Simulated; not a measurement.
BeSe:
```xyz
2
Lattice="0.0000 2.5809 2.5809 2.5809 0.0000 2.5809 2.5809 2.5809 0.0000" Properties=species:S:1:pos:R:3 pbc="T T T"
Se     3.8714     3.8714     3.8714
Be     0.0000     0.0000     0.0000
```

Relaxed with r²SCAN. Special points in fractions of this cell's reciprocal vectors: Γ (0.000, 0.000, 0.000); X (0.500, 0.000, 0.500); U (0.625, 0.250, 0.625); K (0.375, 0.375, 0.750); L (0.500, 0.500, 0.500); W (0.500, 0.250, 0.750).

Q: List the band energies nearest the valence-band maximum at these points for r²SCAN in a plane-wave PAW code.

A: In eV from the valence-band maximum; about four levels below and three above (degenerate sets whole), none deeper than 8.9 eV; points with the same levels are listed once.

| k | below | above |
|---|---|---|
| Γ | 0.00 0.00 0.00 | 5.04 5.60 5.60 5.60 |
| X | -5.19 -2.68 -2.68 | 3.12 4.68 12.69 12.69 |
| U | -4.76 -4.05 -2.23 | 4.26 7.40 10.50 |
| L | -5.80 -1.08 -1.08 | 4.90 6.55 6.55 |
| W | -4.51 -3.84 -3.30 | 6.62 7.91 8.04 |

Space group F-43m (zinc blende). Symmetry was held in the r²SCAN relaxation; phonons on a q-mesh show no instability. Spin–orbit coupling is left out wherever it is not named.

Potentials: the later of the program's two PAW sets.
